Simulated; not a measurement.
A starting guess for ZnO:

```
CELL_PARAMETERS angstrom
      2.89196     0.00000     0.00000
      0.00000     2.89196     0.00000
      0.00000     0.00000     5.09219
ATOMIC_POSITIONS crystal
  Zn 0.00000 0.50000 0.00000
  Zn 0.50000 0.00000 0.50000
  O  0.00000 0.00000 0.25000
  O  0.00000 0.00000 0.75000
```

Task: What pressure does the unnamed program at the r²SCAN level (PAW) find here?

Result: 20.8 GPa.

Task: Cell and atoms are relaxed under the start's symmetry. What changes?

Result: The volume grows by 11.1 % and the energy changes by -77 meV/atom; space group P4_2/mmc. Structure at the end of this first relaxation, on a coarse k-mesh:
```
CELL_PARAMETERS angstrom
      2.97177     0.00000     0.00000
      0.00000     2.97177     0.00000
      0.00000     0.00000     5.35553
ATOMIC_POSITIONS crystal
  Zn 0.00000 0.50000 0.00000
  Zn 0.50000 0.00000 0.50000
  O  0.00000 0.00000 0.25000
  O  0.00000 0.00000 0.75000
```

The cell is a constructed one: a structure type filled with these elements; neither database checked (COD, Materials Project) lists it. It is not the phase usual at ambient conditions (space group No. 186). The cell was relaxed with r²SCAN under the symmetry of its start; its stability against distortions is not shown here.

Potentials: the later of the program's two PAW sets.
